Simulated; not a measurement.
Li2Te:
```
Li2Te
1.0
    0.00000     3.22216     3.22216
    3.22216     0.00000     3.22216
    3.22216     3.22216     0.00000
Li Te
2 1
Cartesian
  1.61108   1.61108   1.61108
  4.83324   4.83324   4.83324
  0.00000   0.00000   0.00000
```

PBEsol (plane waves, PAW) gives a gap of 2.35 eV without spin–orbit coupling, maximum at Γ, minimum at X.

Task: What happens when spin–orbit coupling is switched on?

Result: The gap drops by 0.28 eV, to 2.07 eV; maximum at Γ, minimum at X.

Task: How large is the spin–orbit splitting of the valence top at Γ?

Result: The fourfold level lies 0.87 eV above the split-off pair.

Task: Give the electron effective mass with spin–orbit coupling.

Result: 0.29, 0.29, 0.60 mₑ (principal values).

Task: Give the hole effective mass with spin–orbit coupling, band 1 of 2 at the edge.

Result: 0.55 along [100], 1.1 along [110], 1.3 along [111] (mₑ).

Task: Give the hole effective mass with spin–orbit coupling, band 2 of 2 at the edge.

Result: 0.31 along [100], 0.25 along [110], 0.24 along [111] (mₑ).

Space group Fm-3m (anti-fluorite). The cell was relaxed with PBEsol under the symmetry of its start; of distortions, only those at the zone centre were tested.

Potentials: the later of the program's two PAW sets.
